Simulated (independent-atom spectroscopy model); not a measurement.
Calculated: refractive index n = 1 − δ + i β from Henke atomic scattering factors, independent atoms; the tables cover 30 eV to 30 keV.

The intended calculation: Th₂In₃Sn₃, density 9.079 g/cm³, photon energy 6403.8 eV.

Question: This was typed. What does the program do?

```yaml
formula: Th3In3Sn2
density: 9.079   # g/cm3
photon_energy: 6403.8   # eV
```

Answer: It runs and returns δ = 3.601e-05, β = 6.756e-06. The atom counts were typed in reverse order, Th₃In₃Sn₂ for Th₂In₃Sn₃. The sound input gives δ = 3.668e-05 and β = 6.572e-06.
